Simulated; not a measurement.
# How far is this TiSiTe4 from the hull?

Computed with an electronic-structure code, DFT PBE, scalar-relativistic, plane waves, PAW. Settings: cutoff 420 eV, Γ-centred meshes spaced at most about 0.3 Å⁻¹, and about 0.25 Å⁻¹ or finer for metals (2π included), Gaussian smearing. Spin is collinear in cells that carry moments; the others ran without spin or lost their moments.

Formation energies are uncorrected and refer to the elements' standard structures at the same level.

Temperature and zero-point effects are left out. Weakly bound directions are ill-defined at this level, which has no dispersion term (TiTe2 P-3m1). These runs have no spin–orbit coupling, which can matter for Te. The reference form of Te is held partly by dispersion forces, which this level lacks. The magnetic state reached may not be the lowest.

The competitors are the elements and 16 reference phases of this chemical system (from databases or known types, among them SiTe, SiTe2, Ti2Te3, Ti3Si, Ti3Te, Ti3Te4, Ti5Si, Ti5Si3), relaxed at the same level; other known phases may be missing.

The candidate was reached from: random cell.

```
CELL_PARAMETERS angstrom
6.11929 0.00000 0.00000
-3.05964 5.29946 0.00000
0.00000 0.00000 7.48299
ATOMIC_POSITIONS crystal
Ti 0.00000 0.00000 0.16234
Si 0.00000 0.00000 0.48518
Te 0.50000 0.00000 0.26414
Te 0.00000 0.50000 0.26414
Te 0.50000 0.50000 0.26414
Te 0.00000 0.00000 0.79909
```

Question: Where does it stand against these competitors?

Answer: Not stable. Its formation energy is 0.292 eV/atom. The lowest competing mixture at this composition is this:

| phase | space group | source | share of atoms | ΔE_f (eV/atom) |
| --- | --- | --- | --- | --- |
| Si | - | element | 0.1667 | -0.0007 |
| Te | - | element | 0.3333 | 0.000 |
| TiTe2 | P-3m1 (No. 164) | Materials Project | 0.5000 | -0.702 |

The lowest database cell of Si (-0.0007) lies slightly below the reference, hence the non-zero entry.

The mixture lies at -0.351 eV/atom, and the candidate lies 0.64 eV/atom above it. The candidate matches no cell in the subsets of the Crystallography Open Database and the Materials Project at hand. The margin is far too high for a likely synthesis. It carries parallel moments up to 0.6 μB.
